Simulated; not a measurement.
**Electric field gradients in Ru under strain**

The cell is a COD entry, relaxed with PBE at fixed cell and then changed (z compressed by 1 %, ions relaxed).

```
Ru
1.0
     2.70580    0.00000    0.00000
    -1.35290    2.34329    0.00000
     0.00000    0.00000    4.23908
Ru
2
Cartesian
  0.0000 1.5622 1.0598
  1.3529 0.7811 3.1793
```

Sites (sets of like atoms) are named by element and the number of their first atom in this list.

Level of theory: DFT, PBE, plane waves and PAW, scalar-relativistic, 420 eV cutoff, Γ-centred 20×20×11 k-points, Fermi–Dirac smearing 0.05 eV.

C_Q = eQV_zz/h, which is 24.18 MHz for Q = 1 b and V_zz = 10²¹ V/m²; η = (V_xx − V_yy)/V_zz.

Ru-99: I = 5/2, Q = 79.00 mb. Nuclear quadrupole moments: year-2017 set (Pyykkö).

| site | atoms (order as listed) | first shell | V_xx, V_yy, V_zz (10²¹ V/m²) | η | C_Q (MHz) |
| --- | --- | --- | --- | --- | --- |
| Ru | 1, 2 | 12 Ru at 2.63–2.71 Å | 0.76, 0.76, -1.52 | 0.00 | -2.90 |

An axis of threefold or higher order runs through Ru, so V_zz lies along it and η is zero.

The run finds no gap above 0.1 eV (a metal, or nearly one), so the gradients can move by 10 % or more with the k-mesh. Without spin–orbit coupling (the program notes it for Ru) the gradients can shift by some per cent, and by up to a factor of two, as the program warns. With these PAW files V_zz is typically within 2 to 3 % of all-electron values, but misses above 10 % occur on Ru. At this changed cell the PBE pressure is 8 GPa.

The relaxation (1 step) took 4.6 s of wall time (4.6 s of CPU time) and 0.52 GiB at its peak, on 1 thread of Intel Xeon 6975P-C (Granite Rapids) (x86_64; 16 cores open to the job, memory cap 3.0 GiB, no GPU), a shared host with a load of 0.1 a core.
